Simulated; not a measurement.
NbSiO:
```
CELL_PARAMETERS angstrom
      3.26749     0.00000     0.00000
      0.00000     3.26749     0.00000
      0.00000     0.00000     6.89415
ATOMIC_POSITIONS crystal
  Nb 0.00000 0.50000 0.70103
  Nb 0.50000 0.00000 0.29897
  Si 0.00000 0.00000 0.00000
  Si 0.50000 0.50000 0.00000
  O  0.50000 0.00000 0.60963
  O  0.00000 0.50000 0.39037
```

Relaxed with r²SCAN. Special points in fractions of this cell's reciprocal vectors: Γ (0.000, 0.000, 0.000); X (0.000, 0.500, 0.000); M (0.500, 0.500, 0.000); Z (0.000, 0.000, 0.500); R (0.000, 0.500, 0.500); A (0.500, 0.500, 0.500).

List the band energies nearest the Fermi level at these points for the unnamed program at the r²SCAN with spin–orbit coupling level (PAW).

In eV from the Fermi level; about four levels below and three above (degenerate sets whole), none deeper than 8.9 eV; points with the same levels are listed once.

```
k                    below                above
-  -----------------------  -------------------
Γ  -0.13 -0.13 -0.06 -0.06  0.77 0.77 1.06 1.06
X  -0.69 -0.69 -0.69 -0.69  2.37 2.37 2.37 2.37
M  -3.39 -3.39 -3.39 -3.39  1.32 1.32 1.32 1.32
Z  -3.56 -3.56 -3.56 -3.56  0.05 0.05 0.07 0.07
R  -0.31 -0.31 -0.31 -0.31  1.44 1.44 1.44 1.44
A  -3.44 -3.44 -3.44 -3.44  0.11 0.11 0.11 0.11
```

Space group P4/nmm. The start of the workflow was typed in or built on a structure type; neither database checked (COD, Materials Project) lists it. Whether it is the stable phase at ambient conditions was not checked. The cell was relaxed with r²SCAN under the symmetry of its start; its stability against distortions is not shown here. The workflow began spin-polarised and lost its moments.

Potentials: the earlier of the program's two PAW sets. The files were generated under PBE; for other functionals the program regenerates the frozen cores, and for LDA and PBEsol the local potential too.
